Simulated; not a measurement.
CeTaN3:
```yaml
crystal:
  lattice:
    - [4.03648, 0.00000, 0.00000]
    - [0.00000, 4.03648, 0.00000]
    - [0.00000, 0.00000, 4.03648]
  atoms:
    - { symbol: Ce, position: [0.00000, 0.00000, 0.00000] }
    - { symbol: Ta, position: [0.50000, 0.50000, 0.50000] }
    - { symbol: N, position: [0.50000, 0.50000, 0.00000] }
    - { symbol: N, position: [0.50000, 0.00000, 0.50000] }
    - { symbol: N, position: [0.00000, 0.50000, 0.50000] }
```

Relaxed with r²SCAN.

Question: Give the Bader charges and basin volumes of the independent atoms, r²SCAN (plane waves, PAW).

Answer: 

| atom | Bader charge (e) | Bader volume (Å³) |
|---|---|---|
| Ce1 | +2.09 | 18.0 |
| Ta2 | +2.71 | 8.8 |
| N3 | -1.60 | 13.0 |

Space group Pm-3m (cubic perovskite). The start of the workflow was typed in or built on a structure type; neither database checked (COD, Materials Project) lists it. Its standing as an ambient phase is unchecked. The cell was relaxed with r²SCAN under the symmetry of its start; its stability against distortions is not shown here. The workflow began spin-polarised and lost its moments. The 4f shell is in the valence. No Hubbard U is applied. Scalar-relativistic: spin–orbit coupling is off unless named, which matters more the heavier the elements.

Potentials: the earlier of the program's two PAW sets. The files were generated under PBE; for other functionals the program regenerates the frozen cores, and for LDA and PBEsol the local potential too.
